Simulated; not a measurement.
MnNi$_{3}$:
```xyz
4
Lattice="3.5659 0.0000 0.0000 0.0000 3.5659 0.0000 0.0000 0.0000 3.5659" Properties=species:S:1:pos:R:3 pbc="T T T"
Ni     0.0000     1.7830     1.7830
Ni     1.7830     0.0000     1.7830
Ni     1.7830     1.7830     0.0000
Mn     0.0000     0.0000     0.0000
```
Starting moments (μB, in the order of the atoms Ni Ni Ni Mn): 0.5 0.5 0.5 3.4.

Relaxed with PBE. Special points in fractions of this cell's reciprocal vectors: Γ (0.000, 0.000, 0.000); X (0.000, 0.500, 0.000); M (0.500, 0.500, 0.000); R (0.500, 0.500, 0.500).

List the band energies nearest the Fermi level at these points for DFT-PBE with PAW potentials.

In eV from the Fermi level; about four levels below and three above (degenerate sets whole), none deeper than 8.9 eV; … stands for higher levels left out; points with the same levels are listed once.

| k | below | above |
|---|---|---|
| Γ ↑ | -0.45 -0.45 -0.45 -0.22 -0.22 | 0.14 0.14 0.14 |
| X ↑ | -1.02 -0.78 -0.69 -0.45 | 0.14 7.71 7.71 |
| M ↑ | -1.32 -1.16 -1.04 -1.04 | 0.91 0.91 1.50 |
| R ↑ | -0.19 -0.19 -0.19 -0.19 -0.19 | … |
| Γ ↓ | -1.36 -1.36 -1.36 -0.43 -0.43 | 0.17 0.45 0.45 0.45 |
| X ↓ | -0.82 -0.82 -0.70 -0.28 | 0.46 0.89 0.89 |
| M ↓ | -1.08 -1.08 -1.01 -0.74 -0.48 | 1.27 1.27 1.58 1.58 |
| R ↓ | -0.40 -0.09 -0.09 -0.09 | 0.24 0.24 0.24 |

Space group Pm-3m (Cu3Au type). The workflow started from an entry of the Crystallography Open Database (COD). Its standing as an ambient phase is unchecked. Symmetry was held in the PBE relaxation; its stability against distortions is not shown here. The final state is ferromagnetic, chosen from 5 collinear starts compared on coarse meshes (ties went to the first, and starts can fall back to one state), not a proven ground state.

Potentials: the later of the program's two PAW sets.
